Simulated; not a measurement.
## Data sheet: SnTe (DFT)

SnTe:
Space group P6₃mc (No. 186); a = 5.4358 Å, b = 5.4358 Å, c = 6.5291 Å, α = 90.00°, β = 90.00°, γ = 120.00°

```json
[
 {"atom": "Sn", "site": "2b", "symmetry": "3m.", "x": "0.6667", "y": "0.3333", "z": "0.0467"},
 {"atom": "Te", "site": "2b", "symmetry": "3m.", "x": "0.3333", "y": "0.6667", "z": "0.0785"}
]
```

Space group P6_3mc (No. 186); conventional cell a = 5.4358 Å, b = 5.4358 Å, c = 6.5291 Å, α = 90.00°, β = 90.00°, γ = 120.00°.

Method: plane-wave PAW PBE. The cell and atoms are relaxed at this level. Other levels are named where they apply.

### Cell and energy

| Quantity | Value |
|---|---|
| Volume per atom | 41.77 Å³ |
| Density | 4.90 g/cm³ |
| Formation energy from the elements (no fitted shifts) | -0.17 eV/atom |

### Electronic structure

| Item | Value |
|---|---|
| Band gap | 0.66 eV (indirect) |
| Valence-band maximum | at H |
| Conduction-band minimum | on the K–Γ line, 72 % of the way from K (6 equivalent valleys) |
| Smallest direct gap on the standard path | 0.75 eV |
| Electron effective mass | 0.86, 1.3, 3.0 mₑ (principal values) |

### Mechanics

| Quantity | Result |
|---|---|
| Bulk modulus (Birch–Murnaghan fit) | 23.9 GPa |
| Pressure derivative B′ | 6.5 |

A made-up cell: these elements were put on the sites of a structure type; neither database checked (COD, Materials Project) lists it. It is not the phase usual at ambient conditions (space group No. 225). Symmetry was held in the PBE relaxation; whether a distortion lowers the energy is not shown. The references are the lowest solids computed at this level, not always the standard phases. Spin–orbit coupling is left out wherever it is not named.

Potentials: the later of the program's two PAW sets.
